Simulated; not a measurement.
**Convergence test, SnBi3**

The calculation used DFT PBEsol, scalar-relativistic, plane waves, PAW.

```cif
data_structure
_symmetry_space_group_name_H-M 'P 1'
_symmetry_Int_Tables_number 1
_cell_length_a 6.6125
_cell_length_b 6.5958
_cell_length_c 6.6638
_cell_angle_alpha 138.728
_cell_angle_beta 138.040
_cell_angle_gamma 60.325
_cell_volume 126.83
loop_
_atom_site_label
_atom_site_type_symbol
_atom_site_fract_x
_atom_site_fract_y
_atom_site_fract_z
_atom_site_occupancy
Sn1 Sn 0.99577 0.99567 0.98872 1
Bi1 Bi 0.51052 0.49818 0.00583 1
Bi2 Bi 0.24530 0.75296 0.50495 1
Bi3 Bi 0.74038 0.25244 0.49437 1
```

```
Γ-centred k-mesh               : 8×8×8
occupation rule                : Gaussian smearing, 0.1 eV
spin treatment                 : unpolarised
valence charge of the PAW sets : Sn 14, Bi 15
```

The atoms are held and the plane-wave cutoff is swept. Energies are extrapolated to zero smearing and count from the reference run, 600 eV. The cell was strained and its atoms displaced at random, so that forces don't vanish. Spin–orbit coupling is left out. Pressure is positive in compression and holds a correction for the finite cutoff (Pulay stress).

Times are rough; the reference took 2.2 min on 1 thread of Arm Neoverse V2, with other jobs on the host, peak memory 1.5 GiB.

Question: One run gave ΔE = 4.26 meV/atom and P = -3.06 GPa. Which plane-wave cutoff did it use, of 200, 250, 300, 350, 420?

Answer: 350 eV. All runs:

```
cutoff (eV)  ΔE (meV/atom) P (GPa) largest change of a force component (eV/Å) plane waves at Γ  wall time (s)
        200           7921    -3.12                                       0.144               829             38
        250            910    -2.88                                       0.023              1125             45
        300           74.9    -3.05                                       0.004              1501             61
        350           4.26    -3.06                                       0.000              1873             66
        420           1.18    -3.06                                       0.000              2457             74
        600           0.00    -3.06                                       0.000              4239            130
```